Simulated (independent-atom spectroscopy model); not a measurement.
## K₂Si₃SnO₉: electron backscattering and penetration

Material: K₂Si₃SnO₉, density 3.055 g/cm³ (from a DFT-relaxed cell). Monte Carlo simulation with 6000 electron tracks, free-atom Dirac elastic cross sections and the Joy-Luo stopping power; no straggling, secondaries or channelling.

Beam tilt 0° from the normal.

| beam (keV) | backscatter coefficient | mean exit energy / beam energy | depth holding 99 % of tracks (nm) | median deposition depth (nm) | radius holding 90 % of exits (nm) |
| --- | --- | --- | --- | --- | --- |
| 2 | 0.21 | 0.65 | 69 | 24 | 35 |
| 7 | 0.22 | 0.65 | 500 | 170 | 280 |
| 10 | 0.22 | 0.66 | 900 | 310 | 520 |

Run: 0.53 s of CPU time on 1 thread of Intel(R) Xeon(R) Processor @ 2.60GHz (shared host), peak memory 0.87 GiB.
